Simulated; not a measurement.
Zr2Cu (MoSi2 or CaC2 type, space group No. 139) at seven volumes, LDA in a plane-wave PAW code, shape and atoms relaxed at each. One row is withheld.

| V (Å³/atom) | P (GPa) |
|---|---|
| 16.518 | 14.30 |
| 17.062 | 8.84 |
| 17.607 | 4.10 |
| 18.151 | 0.00 |
| 18.696 | ? |
| 19.240 | -6.60 |
| 19.785 | -9.24 |

Fit the shown pressures and predict the withheld one.

Third-order Birch–Murnaghan: P = (3/2)B₀(x^(7/2) − x^(5/2))[1 + (3/4)(B′ − 4)(x − 1)] with x = (V₀/V)^(2/3). Least squares on the six rows gives V₀ = 18.152 Å³/atom, B₀ = 126.6 GPa, B′ = 3.83. At V = 18.696, x = 0.9805 and P = -3.53 GPa. The run itself gave -3.54 GPa.

Space group I4/mmm (MoSi2 or CaC2 type). The first step of the workflow began from a Materials Project structure, measured or hypothetical; the Crystallography Open Database files this formula in space group No. 139, but the cells were not matched. Whether it is the stable phase at ambient conditions was not checked. Symmetry was held in the LDA relaxation; whether a distortion lowers the energy is not shown. No spin polarisation was allowed.

Potentials: the later of the program's two PAW sets.
